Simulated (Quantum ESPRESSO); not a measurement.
```cif
data_Mo3Se6
_chemical_formula_sum 'Se6 Mo3'
_space_group_name_H-M_alt 'R3m :H'
_space_group_IT_number 160
_space_group_name_Hall 'R 3 -2"'
_cell_length_a 3.28404
_cell_length_b 3.28404
_cell_length_c 18.97106
_cell_angle_alpha 90.000
_cell_angle_beta 90.000
_cell_angle_gamma 120.000
loop_
_atom_site_label
_atom_site_type_symbol
_atom_site_symmetry_multiplicity
_atom_site_Wyckoff_symbol
_atom_site_fract_x
_atom_site_fract_y
_atom_site_fract_z
_atom_site_occupancy
Se1 Se 3 a 0.00000 0.00000 0.42153 1
Se2 Se 3 a 0.00000 0.00000 0.24532 1
Mo1 Mo 3 a 0.00000 0.00000 0.66682 1
```
(The calculation used a cell of 3 atoms; values per cell refer to that cell.)

Cell and atoms were relaxed with PBE+D3(BJ) from Materials Project entry mp-7581, within its symmetry.

Task: What does norm-conserving PBE (stringent potentials; Quantum ESPRESSO, 104 Ry, scalar-relativistic) give for the electronic structure near the Fermi level?

Result: The PBE gap is indirect, 0.74 eV, from Z to 54 % of the way from Γ to X; the smallest direct gap is 1.55 eV. Spin-orbit splittings are left out.

This is not the ordinary phase of the substance; no match was found in the copy of COD used, and its stability was not checked.
